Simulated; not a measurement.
# Time and memory for Cs₃As

```yaml
crystal:
  lattice:
    - [10.8583023695, 0.0, 0.0]
    - [-5.4291511848, 9.403565694, 0.0]
    - [0.0, 0.0, 11.29217385]
  atoms:
    - { symbol: Cs, position: [0.62952875, 0.0, 0.50983908] }
    - { symbol: Cs, position: [0.62952875, 0.62952875, 0.00983908] }
    - { symbol: Cs, position: [0.0, 0.37047125, 0.00983908] }
    - { symbol: Cs, position: [0.0, 0.62952875, 0.50983908] }
    - { symbol: Cs, position: [0.37047125, 0.37047125, 0.50983908] }
    - { symbol: Cs, position: [0.37047125, 0.0, 0.00983908] }
    - { symbol: Cs, position: [0.71013312, 0.0, 0.17937678] }
    - { symbol: Cs, position: [0.71013312, 0.71013312, 0.67937678] }
    - { symbol: Cs, position: [0.0, 0.28986688, 0.67937678] }
    - { symbol: Cs, position: [0.0, 0.71013312, 0.17937678] }
    - { symbol: Cs, position: [0.28986688, 0.28986688, 0.17937678] }
    - { symbol: Cs, position: [0.28986688, 0.0, 0.67937678] }
    - { symbol: Cs, position: [0.0, 0.0, 0.42827749] }
    - { symbol: Cs, position: [0.0, 0.0, 0.92827749] }
    - { symbol: Cs, position: [0.6666666667, 0.3333333333, 0.29076627] }
    - { symbol: Cs, position: [0.3333333333, 0.6666666667, 0.79076627] }
    - { symbol: Cs, position: [0.6666666667, 0.3333333333, 0.79076627] }
    - { symbol: Cs, position: [0.3333333333, 0.6666666667, 0.29076627] }
    - { symbol: As, position: [0.0, 0.32677705, 0.3455118] }
    - { symbol: As, position: [0.67322295, 0.0, 0.8455118] }
    - { symbol: As, position: [0.32677705, 0.32677705, 0.8455118] }
    - { symbol: As, position: [0.67322295, 0.67322295, 0.3455118] }
    - { symbol: As, position: [0.32677705, 0.0, 0.3455118] }
    - { symbol: As, position: [0.0, 0.67322295, 0.8455118] }
kpoints:
  mp_grid: { grid: [3, 3, 3] }
scf:
  occupations: { method: fermi_dirac, width: 0.01 }
hamiltonian:
  xc: pbe
  pseudopotentials: { kind: paw }
output:
  forces: true
  stress: true
  populations: true
  efg:
    quadrupole_moments_barn: { Cs: -0.00343, As: 0.311 }
    contact_densities: true
```

```sh
dft run input.yaml --threads 4 --pin off --max-ram 8192MiB --backend cpu --events-out ev --progress --plain --runs-dir out
```

It runs on 4 threads of Arm Neoverse V2 (aarch64; 8 cores open to the job, memory cap 8.0 GiB, no GPU), a shared host with a load of 0.3 a core.

Question: How much time and memory should be set aside?

Answer: About 51 s of wall time (3.4 min of CPU time) and 3.5 GiB. The run holds 252 valence electrons in 152 bands, about 22489 plane waves a k-point and 6 irreducible k-points, and took 7 SCF iterations. Times on a shared host vary by tens of per cent.
